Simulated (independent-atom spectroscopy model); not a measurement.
## X-ray reflectivity of Be / Cr / Pd / Al₂O₃

Simulated: specular X-ray reflectivity by Parratt recursion with Névot-Croce roughness and Henke factors; no beam divergence or background; θ is the grazing angle of incidence, not 2θ. Photon energy 8047.8 eV; layers from the top.

```tsv
layer	density (g/cm³)	thickness (nm)	roughness of its top (nm)
Be	1.58	36.3	0.25
Cr	7.07	4.5	0.29
Pd	11.72	6.37	0.9
Al₂O₃	3.95	substrate	0.58
```

(θ (°), log₁₀ R): (0.070, 0.00), (0.090, 0.00), (0.110, 0.00), (0.130, 0.00), (0.150, 0.00), (0.170, 0.00), (0.190, -0.02), (0.210, -0.06), (0.230, -0.04), (0.250, -0.05), (0.270, -0.09), (0.290, -0.10), (0.310, -0.10), (0.330, -0.12), (0.350, -0.18), (0.370, -0.23), (0.390, -0.24), (0.410, -0.28), (0.430, -0.37), (0.450, -0.51), (0.470, -0.62), (0.490, -0.70), (0.510, -0.87), (0.530, -1.19), (0.550, -1.51), (0.570, -1.64), (0.590, -1.82), (0.610, -2.21), (0.630, -2.20), (0.650, -1.90), (0.670, -1.84), (0.690, -1.96), (0.710, -2.04), (0.730, -1.96), (0.750, -1.92), (0.770, -2.04), (0.790, -2.31), (0.810, -2.58), (0.830, -2.64), (0.850, -2.73), (0.870, -3.00), (0.890, -3.41), (0.910, -3.51), (0.930, -3.50), (0.950, -3.34), (0.970, -2.93), (0.990, -2.65), (1.010, -2.56), (1.030, -2.61), (1.050, -2.70)

The reflectivity stays below one half from 0.43° on. Away from its ends the grid shows 4 minima deeper than 0.02 in log₁₀ R, and log₁₀ R is -2.7 at 1.05°.
